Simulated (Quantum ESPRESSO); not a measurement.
BaSr$_{3}$O$_{4}$, space group Pm-3m (No. 221):

```
CELL_PARAMETERS angstrom
      5.32770     0.00000     0.00000
      0.00000     5.32770     0.00000
      0.00000     0.00000     5.32770
ATOMIC_POSITIONS crystal
  Ba 0.50000 0.50000 0.50000
  Sr 0.50000 0.00000 0.00000
  Sr 0.00000 0.50000 0.00000
  Sr 0.00000 0.00000 0.50000
  O  0.00000 0.50000 0.50000
  O  0.50000 0.00000 0.50000
  O  0.50000 0.50000 0.00000
  O  0.00000 0.00000 0.00000
```
The geometry is a computed Materials Project entry, not a measured one. It is BaSr3O4 in Pm-3m; whether this form has been observed was not checked. Stability against distortions was not tested.

```json
[
 {"site": "Ba", "Wyckoff letter": "b", "site symmetry": "m-3m"},
 {"site": "Sr", "Wyckoff letter": "d", "site symmetry": "4/mmm"},
 {"site": "O1", "Wyckoff letter": "c", "site symmetry": "4/mmm"},
 {"site": "O2", "Wyckoff letter": "a", "site symmetry": "m-3m"}
]
```

Cores are frozen. Against all-electron runs on small test molecules, this scheme's |Vzz| missed by −2 to +6 % on O.

**Question.** Where does symmetry force the field gradient to vanish or to be axial, and what does the PAW reconstruction of the field gradient on a scalar-relativistic PBE ground state (a modified build of Quantum ESPRESSO, JTH datasets) give?

**Answer.** 
```json
[
 {"site": "Ba", "by symmetry": "vanishes (cubic site)", "Vzz (a.u.)": "0", "η_Q": "–"},
 {"site": "Sr", "by symmetry": "axial, η = 0 (an axis of order 3 or more)", "Vzz (a.u.)": "under 0.02", "η_Q": "–"},
 {"site": "O1", "by symmetry": "axial, η = 0 (an axis of order 3 or more)", "Vzz (a.u.)": "-0.321", "η_Q": "0.00"},
 {"site": "O2", "by symmetry": "vanishes (cubic site)", "Vzz (a.u.)": "0", "η_Q": "–"}
]
```
